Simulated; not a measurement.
Task: Each is relaxed and computed with DFT-LDA with PAW potentials. Which is the only one with a gap?
A) P2W, Cmc2_1 (P on 4a, P on 4a, W on 4a)
B) TaP, P-6m2 (Ta on 1e, P on 1b)
C) BP, Pnma (B on 4c, P on 4c)
D) ZrB2, P6/mmm (Zr on 1a, B on 2d)

Result: C, BP, Pnma (B on 4c, P on 4c). BP: gap 0.61 eV (indirect); ZrB2: metal; TaP: metal; P2W: metal. Typed or built starts, not in the databases checked: BP, Pnma (B on 4c, P on 4c). Not the usual ambient phase: BP, Pnma (B on 4c, P on 4c). Standing as an ambient phase not checked: TaP, P-6m2 (Ta on 1e, P on 1b); P2W, Cmc2_1 (P on 4a, P on 4a, W on 4a). All cells were relaxed under the symmetry of their starts (and spin orders); stability against distortions was not tested throughout. Rows with no word on spin ran without spin polarisation. Spin–orbit coupling is left out wherever it is not named.

Potentials: the earlier of the program's two PAW sets. The files were generated under PBE; for other functionals the program regenerates the frozen cores, and for LDA and PBEsol the local potential too.
